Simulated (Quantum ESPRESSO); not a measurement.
# Electric field gradients in SrO2

```xyz
3
Lattice="-1.7721 1.7721 3.3423 1.7721 -1.7721 3.3423 1.7721 1.7721 -3.3423" Properties=species:S:1:pos:R:3 pbc="T T T"
Sr     0.0000     0.0000     0.0000
O      0.0000     0.0000     2.5928
O      0.0000     0.0000     4.0917
```
Geometry: a computed entry of the Materials Project; it was not checked against measured cells. It is SrO2 in I4/mmm; whether this form has been observed was not checked. Stability against distortions was not tested. Forces on the atoms reach 0.11 eV/Å at this level.

Principal values are ordered |Vxx| ≤ |Vyy| ≤ |Vzz|, η = (Vxx − Vyy)/Vzz, and C_Q = eQVzz/h is given by its size. Cores are frozen. Against all-electron runs on small test molecules, this scheme's |Vzz| missed by −2 to +6 % on O. Sr had no test against all-electron runs.

Quadrupole moments taken as inputs (sizes, barn, from the tables of PySCF and pymatgen): ⁸⁷Sr 0.305, ¹⁷O 0.0256.

**Question.** What do the calculations give at each independent site (field gradients by the PAW reconstruction of the field gradient on a scalar-relativistic PBE ground state (a modified build of Quantum ESPRESSO, JTH datasets), 22.5 Ha, k-mesh 9×9×9 through Γ)?

**Answer.** 
```tsv
site	site symmetry	Vzz (a.u.)	η_Q	∣C_Q∣ (MHz)
Sr (atom 1)	4/mmm	0.021	0.00	1.47 (⁸⁷Sr)
O (atoms 2, 3)	4mm	3.076	0.00	18.5 (¹⁷O)
```
